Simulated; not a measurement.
BeSnP₂ as one 4-atom ordering (R3m) on the zincblende lattice, relaxed with r2SCAN: 5 runs, each a calculation of independent-particle optics. Space group R3m (No. 160), trigonal; a = 3.838 Å, c = 18.903 Å in the conventional setting, 20.09 Å³ an atom. Be is surrounded by 4 P at 2.24–2.25 Å; Sn is surrounded by 4 P at 2.46–2.51 Å; P is surrounded by 3 Be at 2.25 Å and 1 Sn at 2.46 Å; P is surrounded by 1 Be at 2.24 Å and 3 Sn at 2.51 Å. Simulation only: spin-unpolarised, and no claim that this is the phase found in nature.

```yaml
crystal:
  lattice:
    - [1.91885, 1.10785, 6.30084]
    - [-1.91885, 1.10785, 6.30084]
    - [0.00000, -2.21570, 6.30084]
  atoms:
    - { symbol: Be, position: [0.00690, 0.00690, 0.00690] }
    - { symbol: Sn, position: [0.49238, 0.49238, 0.49238] }
    - { symbol: P, position: [0.36227, 0.36227, 0.36227] }
    - { symbol: P, position: [0.88845, 0.88845, 0.88845] }
```

On meshes this coarse, single peaks can be features of the mesh. No local fields, no excitons; the zone sum runs over the cells of the mesh, and ε∞ includes the bands left out of the spectrum. Up to four peaks are listed, those above 15 % of the tallest and inside the complete range; the four can differ from row to row. Rows marked drawn have settings drawn at random (some not listed).

```csv
functional,k mesh,broadening (eV),scissors (eV),range (eV),settings,direct gap on the mesh before scissors (eV),ε∞ xx,ε∞ yy,ε∞ zz,complete up to (eV),tallest peaks of mean ε₂ (eV)
PBE,6×6×6,0.1,0.00,0–12,chosen,0.84,11.51,11.51,14.97,12.0,2.15 3.65 4.95
r2SCAN,6×6×6,0.1,0.00,0–12,chosen,1.21,9.96,9.96,12.87,12.0,2.45 4.00 5.35
PBE,6×6×6,0.1,0.81 (to HSE06),0–12,chosen,0.84,9.67,9.67,12.28,12.0,2.95 4.50 5.75
LDA,8×8×8,0.03,0.30,0.5–20,drawn,0.66,11.40,11.40,14.73,20.0,2.40 3.80 5.20
```

Problem. Estimate from these rows what the further settings give.

| functional | k mesh | broadening (eV) | scissors (eV) | range (eV) | settings |
| --- | --- | --- | --- | --- | --- |
| r2SCAN | 6×6×6 | 0.03 | 0.00 | 2–10 | drawn |

Solution.
```tsv
functional	k mesh	broadening (eV)	scissors (eV)	range (eV)	settings	direct gap on the mesh before scissors (eV)	ε∞ xx	ε∞ yy	ε∞ zz	complete up to (eV)	tallest peaks of mean ε₂ (eV)
r2SCAN	6×6×6	0.03	0.00	2–10	drawn	1.21	9.96	9.96	12.87	10.0	2.50 4.00 4.50 5.40
```

The fundamental gap is indirect (0.52 eV with PBE on 6×6×6); the table holds the direct one.

Spin-orbit coupling is left out.

Time and hardware: 5 timed runs behind this (inputs of 4 atoms) took 25 to 74 s of wall time each (median 38 s), on 4 threads of Arm Neoverse V1. Launch command: `dft run input.yaml --threads 4 --pin off --max-ram 3686MiB --backend cpu --events-out ev --progress --plain --runs-dir out`. The hosts were shared, and the program was a development build.
